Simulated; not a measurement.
Input:

Input:
```yaml
crystal:
  lattice:
    - [4.0619189212, 0.0, 0.0]
    - [0.0, 4.0619189212, 0.0]
    - [0.0, 0.0, 4.0619189212]
  atoms:
    - { symbol: Pt, position: [0.0, 0.5, 0.5] }
    - { symbol: Pt, position: [0.5, 0.0, 0.5] }
    - { symbol: Pt, position: [0.5, 0.5, 0.0] }
    - { symbol: Y, position: [0.0, 0.0, 0.0] }
kpoints:
  mp_grid: { grid: [10, 10, 10] }
  band_path:
    path:
      - [[0.0, 0.0, 0.0], [0.0, 0.5, 0.0], [0.5, 0.5, 0.0], [0.0, 0.0, 0.0], [0.5, 0.5, 0.5], [0.0, 0.5, 0.0]]  # Γ-X-M-Γ-R-X
      - [[0.5, 0.5, 0.5], [0.5, 0.5, 0.0]]  # R-M
    npoints: 18
basis: { xc_grid: 2 }
hamiltonian:
  xc: pbesol
  pseudopotentials: { kind: paw }
scf:
  n_extra_bands: 8
  convergence: { dr2_threshold: 0.0000000001 }
  occupations: { method: gaussian, width: 0.1 }
checkpoint: { write: metal.run }
output:
  forces: true
  stress: true
  eigenvalues: true
  cutoff_correction: 700 eV
  dos:
    e_range: [-15.0, 12.0]
    de: 0.05
    nscf_kmesh: { grid: [15, 15, 15] }
    projected: { site_lists: { cell: [Pt, Y] } }
```

Output (shortened):

```
Pseudopotential: Pt, paw, valence charge 18
Pseudopotential: Y, paw, valence charge 11
Functional definition: PBEsol
Crystal: 4 atoms, lattice volume = 67.018 Å³
Basis set: ecut = 420 eV, 1357 PW (Γ), exchange–correlation on 60×60×60 points (8 copies of the dense FFT grid, shifted against one another)
Bands: 41, of which v1, the nominal top of the filled ones, is band 33 counted from 1 (32 counted from 0)
Symmetry: 48 space group operations
Space group: Pm-3m (ITA 221), of the structure as read, at distance tolerance 4.1e-5 Å
k-points: 56 of 1000
SCF iter   1: F=—  HF=-40950.512667 eV  |F-HF|=—  |Δ(HF+E_count)|=         —  Δρ=7.38e-3  dr2=4.76e-2  ethr=1.77e-3  ⟨swp⟩=5.7  Hψ=8029  notcnv=0  defer=1
preconditioner: auto → Kerker (q_TF=auto, 2.714 Å⁻¹)
SCF iter   2: F=—  HF=-40950.507787 eV  |F-HF|=—  |Δ(HF+E_count)|=   4.88e-3  Δρ=3.65e-3  dr2=1.28e-2  ethr=7.32e-5  ⟨swp⟩=1.4  Hψ=2935  notcnv=0  defer=1
SCF iter   3: F=—  HF=-40950.505613 eV  |F-HF|=—  |Δ(HF+E_count)|=   2.17e-3  Δρ=6.33e-4  dr2=4.44e-4  ethr=1.97e-5  ⟨swp⟩=2.2  Hψ=2716  notcnv=0  defer=1
SCF iter   4: F=—  HF=-40950.505512 eV  |F-HF|=—  |Δ(HF+E_count)|=   1.01e-4  Δρ=1.64e-4  dr2=4.92e-5  ethr=6.83e-7  ⟨swp⟩=2.3  Hψ=3139  notcnv=0  defer=1
SCF iter   5: F=—  HF=-40950.505507 eV  |F-HF|=—  |Δ(HF+E_count)|=   4.76e-6  Δρ=4.80e-5  dr2=1.27e-6  ethr=7.57e-8  ⟨swp⟩=2.0  Hψ=2915  notcnv=0  defer=1
SCF iter   6: F=—  HF=-40950.505505 eV  |F-HF|=—  |Δ(HF+E_count)|=   2.75e-6  Δρ=9.80e-6  dr2=5.84e-8  ethr=1.95e-9  ⟨swp⟩=2.0  Hψ=3221  notcnv=0  defer=1
SCF iter   7: F=—  HF=-40950.505505 eV  |F-HF|=—  |Δ(HF+E_count)|=   6.93e-9  Δρ=2.45e-6  dr2=3.69e-9  ethr=8.98e-11  ⟨swp⟩=2.0  Hψ=2969  notcnv=0  defer=1
SCF iter   8: F=—  HF=-40950.505505 eV  |F-HF|=—  |Δ(HF+E_count)|=  2.55e-10  Δρ=5.07e-7  dr2=1.90e-10  ethr=5.67e-12  ⟨swp⟩=1.3  Hψ=2269  notcnv=0  defer=1
SCF iter   9: F=-40950.505505 eV  HF=-40950.505505 eV  |F-HF|=7.28e-12  |Δ(HF+E_count)|=  4.37e-11  Δρ=7.59e-8  dr2=3.37e-12  ethr=1.00e-12  ⟨swp⟩=7.4  Hψ=8210  notcnv=0
SCF 1 converged in 9 iterations: F = -40950.505505 eV  dr2 = 3.37e-12
NSCF: frozen V_eff on 110 k-points
NSCF: frozen V_eff on 120 k-points
SCF converged after 9 iterations
Free energy (F): -40950.505505 eV
Harris-Foulkes:  -40950.505505 eV  (|F-HF|=7.28e-12)
Internal energy: -40950.490491 eV  (E = F + TS)
E sigma→0 (E₀):  -40950.497998 eV
Entropy (-TS):   -0.015014 eV (-3.753 meV/atom)
Estimated correction to a cutoff of 700 eV: -0.005575 eV
Fermi energy:    19.930093 eV
--- Per-component energies (eV) ---
  E_band       = -546.902010
  E_kinetic    = 2227.127921
  E_local      = -5462.004035  (includes V_loc(G=0)·N_el)
  E_nonlocal   = 659.907683
  E_hartree    = 2034.582416
  E_xc         = -957.030005
  E_vxc        = -1111.063090  (∫ρ·V_xc dr)
  E_paw        = -30723.330364  (= ΣΔE_a)
  E_vpaw       = -930.035908  (= ΣTr[D̂ρ^β])
  E_aug_tail   = 0.000619  (compensation charges beyond the density's cutoff)
  E_ewald      = -8730.754443
  E_core_change = 1.009716  (= ΣΔE_core)
  E_smearing   = -0.015014  (= −TS)
  E_closure    =  0.000000  (closes the sum)
  Σ components = -40950.505505   (vs F -40950.505505, Δ=0.00e0)
  [band-id]    e_kinetic+e_local+e_nonlocal+2·e_hartree+e_vxc+e_vpaw+e_augmentation_tail = -546.901977   (vs E_band -546.902010, Δ=3.35e-5)
--- Forces (eV/Å), atoms counted from 1 ---
  atom   1  Pt     0.00000000     0.00000000     0.00000000
  atom   2  Pt     0.00000000     0.00000000     0.00000000
  atom   3  Pt     0.00000000     0.00000000     0.00000000
  atom   4  Y      0.00000000     0.00000000     0.00000000
  max |Σ_I F_I| component: 0.0 eV/Å
--- Stress (GPa, compression-positive) ---
       -0.001706       0.000000       0.000000
        0.000000      -0.001706       0.000000
        0.000000       0.000000      -0.001706
  P = ⅓ Tr σ = -0.0017 GPa (-0.017 kbar)
--- Band table (eV; the first three rows and the last of 56) ---
  k-point 0: bands = ["-78.1488", "-78.1291", "-78.1291", "-32.4407", "-32.4407", "-32.4407", "-32.3063", "-32.3063", "-32.3063", "-32.2226", "-32.2226", "-32.2226", "-21.1482", "-1.3020", "-1.3020", "-1.3020", "11.4901", "14.1131", "14.1131", "14.3336", …
  k-point 1: bands = ["-78.1484", "-78.1295", "-78.1291", "-32.4377", "-32.4377", "-32.4357", "-32.3071", "-32.3071", "-32.3065", "-32.2282", "-32.2248", "-32.2248", "-21.1469", "-1.3223", "-1.3048", "-1.3048", "11.6248", "14.1872", "14.2150", "14.4111", …
  k-point 2: bands = ["-78.1471", "-78.1307", "-78.1291", "-32.4292", "-32.4292", "-32.4211", "-32.3097", "-32.3097", "-32.3070", "-32.2445", "-32.2308", "-32.2308", "-21.1434", "-1.3748", "-1.3120", "-1.3120", "12.0150", "14.3765", "14.5098", "14.6353", …
  k-point 55: bands = ["-78.1356", "-78.1356", "-78.1356", "-32.5084", "-32.4177", "-32.4177", "-32.4177", "-32.2353", "-32.2353", "-32.2304", "-32.2304", "-32.2304", "-21.1327", "-1.3904", "-1.3904", "-1.3904", "13.7641", "13.7641", "13.7641", "14.8192", …
```

Cost: roughly 40 core-seconds on shared cores.

The workflow started from an entry of the Crystallography Open Database (COD). Whether it is the stable phase at ambient conditions was not checked. The PBEsol relaxation kept the symmetry of its start; of distortions, only those at the zone centre were tested. No spin polarisation was allowed. Spin–orbit coupling is left out wherever it is not named.

Potentials: the later of the program's two PAW sets.

The program is a plane-wave DFT code.
